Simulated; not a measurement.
SrO:
```
SrO
1.0
    0.00000     2.57673     2.57673
    2.57673     0.00000     2.57673
    2.57673     2.57673     0.00000
Sr O
1 1
Cartesian
  0.00000   0.00000   0.00000
  2.57673   2.57673   2.57673
```

Relaxed with HSE06. Special points in fractions of this cell's reciprocal vectors: Γ (0.000, 0.000, 0.000); X (0.500, 0.000, 0.500); U (0.625, 0.250, 0.625); K (0.375, 0.375, 0.750); L (0.500, 0.500, 0.500); W (0.500, 0.250, 0.750).

Task: List the band energies nearest the valence-band maximum at these points for HSE06 in a plane-wave PAW code.

Result: In eV from the valence-band maximum; about four levels below and three above (degenerate sets whole), none deeper than 8.9 eV; points with the same levels are listed once.

```tsv
k	below	above
Γ	0.00 0.00 0.00	5.44 7.91 7.91 7.91
X	-0.46 -0.09 -0.09	4.79 9.56 12.05
U	-0.97 -0.59 -0.49	6.35 9.62 10.54
L	-2.22 -1.16 -1.16	8.26 9.91 10.73 10.73
W	-1.17 -0.44 -0.44	7.64 7.64 10.43
```

Space group Fm-3m (rock salt). The HSE06 relaxation kept the symmetry of its start. The hybrid was solved on a coarse mesh, the path and, where they were found, the r²SCAN edge points; its band edges are the extreme levels among these. Scalar-relativistic: spin–orbit coupling is off unless named, which matters more the heavier the elements.

Potentials: the later of the program's two PAW sets.
